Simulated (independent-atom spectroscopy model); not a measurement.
Calculated for a thin film: kinematic factor at the mean atomic weight, Rutherford cross section in the laboratory frame with L'Ecuyer screening, area = atoms × cross section. Energy loss, isotope splitting and nuclear resonances are left out, resolution is ideal, and atoms about as light as the ion give no peak. Conditions: 2 MeV ⁴He ions, scattering angle 150°.

Question: Which composition gives this spectrum?

```tsv
energy (keV)	relative intensity
1252	23.7
1738	100.0
```

In this model the signal per atom, relative to the largest, is 0.119 for the peak at 1252, 1.00 for the peak at 1738.

A. Pd₃S
B. Pd₁₆S₇
C. PdS₂
D. Pd₄S

Answer: C. Assignments: 1252 S, 1738 Pd. Intensity over signal per atom gives S 23.7/0.119 ≈ 200, Pd 100.0/1.00 ≈ 100, in the ratio 2 : 1.
